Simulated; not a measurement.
LaN (rock salt)

```xyz
2
Lattice="0.0000 2.6552 2.6552 2.6552 0.0000 2.6552 2.6552 2.6552 0.0000" Properties=species:S:1:pos:R:3 pbc="T T T"
La     2.6552     2.6552     2.6552
N      0.0000     0.0000     0.0000
```

This relaxed cell (volume V₀) is scaled evenly in all directions, its shape held. Symmetry pins the atoms to their sites.

Level of theory: PBE (plane waves to 420 eV, PAW, scalar-relativistic). k mesh 15×15×15 (Γ-centred), Fermi-Dirac smearing 0.05 eV. Compression counts positive. At this level the bands of LaN touch or barely overlap. LaN is run without spin polarisation. LaN was relaxed with its symmetry unable to fall. The relaxation of LaN began in P3_121 and ended in this group.

At one point of the scan the stress tensor (GPa) is:

```
    8.5      0.0      0.0
    0.0      8.5      0.0
    0.0      0.0      8.5
```

**Question.** Which point is it?
A. V/V₀ = 0.952
B. V/V₀ = 0.976
C. V/V₀ = 0.988
D. V/V₀ = 0.940

**Answer.** D, V/V₀ = 0.940

(Under strain, the slope of the energy per volume gives the stress and its curvature an elastic modulus.)
